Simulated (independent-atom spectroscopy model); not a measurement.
# Electron backscattering and penetration of LaGe₂Rh₂

Material: LaGe₂Rh₂, density 8.72 g/cm³ (from a DFT-relaxed cell). Monte Carlo simulation with 6000 electron tracks, free-atom Dirac elastic cross sections and the Joy-Luo stopping power; no straggling, secondaries or channelling.

Beam tilt 0° from the normal.

```
beam (keV)  backscatter coefficient  mean exit energy / beam energy  depth holding 99 % of tracks (nm)  median deposition depth (nm)  radius holding 90 % of exits (nm)
        15                     0.38                            0.72                                680                           200                                360
        30                     0.39                            0.73                               2100                           620                               1200
        50                     0.38                            0.73                               5000                          1500                               2600
```

Run: 3.6 s of CPU time on 1 thread of Intel(R) Xeon(R) Processor @ 2.60GHz (shared host), peak memory 0.87 GiB.
